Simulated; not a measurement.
A scan (energy against volume; even scaling of the relaxed cell, symmetry kept) gave these values. Method: PBE (plane waves to 420 eV, PAW, scalar-relativistic).

| Property | Value |
|---|---|
| Bulk modulus B₀ (third-order Birch-Murnaghan fit) | 346 GPa |
| Pressure derivative B₀′ (fit) | 5.1 |
| Equilibrium volume of the fit | 14.50 Å³/atom |

### Question
Of these crystals, all scanned alike, which one is it?
A) InAs (zinc blende)
B) Ir (fcc, Cu type)
C) Cs₂AgBiBr₆ (double-perovskite type, space group Fm-3m)
D) hypothetical WGe₂ (fluorite type, space group Fm-3m)

### Answer
B, Ir (fcc, Cu type). The others have, for the bulk modulus: Cs2AgBiBr6 20.5 GPa, InAs 48.3 GPa, WGe2 119 GPa

All were relaxed with their symmetry unable to fall. At this level the bands of InAs touch or barely overlap; measurements give the solid a gap. Ir is run without spin polarisation. Spin-orbit coupling is left out. WGe2 is run without spin polarisation. WGe2 was placed on the fluorite prototype; in this space group it isn't among the measured cells at hand, so it is a hypothetical phase, unless it forms under other conditions.

(A scan under strain: stresses follow from slopes of the energy per volume, elastic moduli from its curvatures.)
